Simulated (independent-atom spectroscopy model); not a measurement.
## X-ray reflectivity of ZrN / VO₂ / In / MgO

Model calculation of the specular X-ray reflectivity by Parratt recursion with Névot-Croce roughness and Henke factors; no beam divergence or background; θ is the grazing angle of incidence, not 2θ. Photon energy 8047.8 eV; layers from the top.

| layer | density (g/cm³) | thickness (nm) | roughness of its top (nm) |
| --- | --- | --- | --- |
| ZrN | 6.79 | 2.58 | 0.43 |
| VO₂ | 4.05 | 6.72 | 0.39 |
| In | 6.34 | 8.35 | 0.27 |
| MgO | 3.58 | substrate | 0.58 |

(θ (°), log₁₀ R): (0.100, -0.02), (0.150, -0.03), (0.200, -0.04), (0.250, -0.07), (0.300, -0.20), (0.350, -0.79), (0.400, -2.06), (0.450, -1.18), (0.500, -1.23), (0.550, -1.55), (0.600, -1.88), (0.650, -1.93), (0.700, -2.02), (0.750, -2.32), (0.800, -2.74), (0.850, -2.64), (0.900, -2.44), (0.950, -2.44), (1.000, -2.62), (1.050, -2.89), (1.100, -3.06), (1.150, -3.12), (1.200, -3.28), (1.250, -3.66), (1.300, -4.10), (1.350, -3.85), (1.400, -3.64), (1.450, -3.66), (1.500, -3.89), (1.550, -4.26), (1.600, -4.56), (1.650, -4.72), (1.700, -5.12), (1.750, -5.81), (1.800, -4.94), (1.850, -4.55), (1.900, -4.47), (1.950, -4.59), (2.000, -4.89), (2.050, -5.23)

The reflectivity stays below one half from 0.35° on. Away from its ends the grid shows 4 minima deeper than 0.02 in log₁₀ R, and log₁₀ R is -5.2 at 2.05°.
